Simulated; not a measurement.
Method: PBEsol, scalar-relativistic; no spin polarisation; PAW, 600 eV, 6×6×6 k-mesh, Gaussian smearing of 0.05 eV. The datasets are the program's generated set soft_2.

A compound XSe has these computed properties.

| Quantity | Value |
| --- | --- |
| Space group | Cmcm (No. 63) |
| Conventional cell | a = 4.302 Å, b = 12.510 Å, c = 5.214 Å, α = 90.00°, β = 90.00°, γ = 90.00° |
| Volume | 35.08 Å³/atom |
| Band gap | 1.89 eV |
| Smallest direct gap | 1.98 eV |
| Formation energy from the elements (0 K, uncorrected) | -1.82 eV/atom |
| Bulk modulus (Birch–Murnaghan) | 34 GPa |
| Pressure derivative B0′ | 6.2 |

Sites: X on 4c, Se on 4c.

Q: Which element is X?
A. Ac
B. Fr
C. Th
D. Ra

A: D. X is Ra, so the compound is RaSe.

This is a trial structure: the heavier alkaline earths' oxides and chalcogenides take the rock-salt structure.

Semilocal functionals underestimate band gaps, commonly by a third or more. No spin–orbit coupling, a notable omission for heavy elements.

Wall times with 4 atoms in the input, where recorded: PBEsol fixed-volume relaxation (4 runs), 19 to 28 s each; PBEsol single point, 26 s. They ran on 4 threads of Intel Xeon 6975P-C (Granite Rapids). This isn't a like-for-like benchmark. The hosts were shared with other jobs. The program was a development build.
